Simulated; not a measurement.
LiF:
```yaml
crystal:
  lattice:
    - [3.29582, 0.00000, 0.00000]
    - [-1.64791, 2.85427, 0.00000]
    - [0.00000, 0.00000, 4.01413]
  atoms:
    - { symbol: Li, position: [0.33333, 0.66667, 0.75000] }
    - { symbol: F, position: [0.66667, 0.33333, 0.75000] }
    - { symbol: F, position: [0.33333, 0.66667, 0.25000] }
    - { symbol: Li, position: [0.66667, 0.33333, 0.25000] }
```

Relaxed with PBEsol. Special points in fractions of this cell's reciprocal vectors: Γ (0.000, 0.000, 0.000); M (0.500, 0.000, 0.000); K (0.333, 0.333, 0.000); A (0.000, 0.000, 0.500); L (0.500, 0.000, 0.500); H (0.333, 0.333, 0.500).

### Question
List the band energies nearest the valence-band maximum at these points for PBEsol (plane waves, PAW).

### Answer
In eV from the valence-band maximum; about four levels below and three above (degenerate sets whole), none deeper than 8.9 eV; … stands for higher levels left out; points with the same levels are listed once.

```tsv
k	below	above
Γ	-1.26 -1.26 -0.47 -0.47 0.00	7.59 14.53 16.19
M	-1.80 -1.02 -0.90 -0.46	10.25 13.38 14.90
K	-1.33 -1.33 -1.13 -1.13 -0.77	10.87 14.76 14.76
A	-0.86 -0.86 -0.86 -0.86	10.10 10.10 …
L	-1.17 -1.17 -0.39 -0.39	10.77 10.77 …
H	-1.81 -1.81 -0.11 -0.11	12.01 12.01 …
```

Space group P6_3/mmc. The start of the workflow was typed in or built on a structure type; neither database checked (COD, Materials Project) lists it. It is not the phase usual at ambient conditions (space group No. 225). The cell was relaxed with PBEsol under the symmetry of its start; its stability against distortions is not shown here.

Potentials: the earlier of the program's two PAW sets. The files were generated under PBE; for other functionals the program regenerates the frozen cores, and for LDA and PBEsol the local potential too.
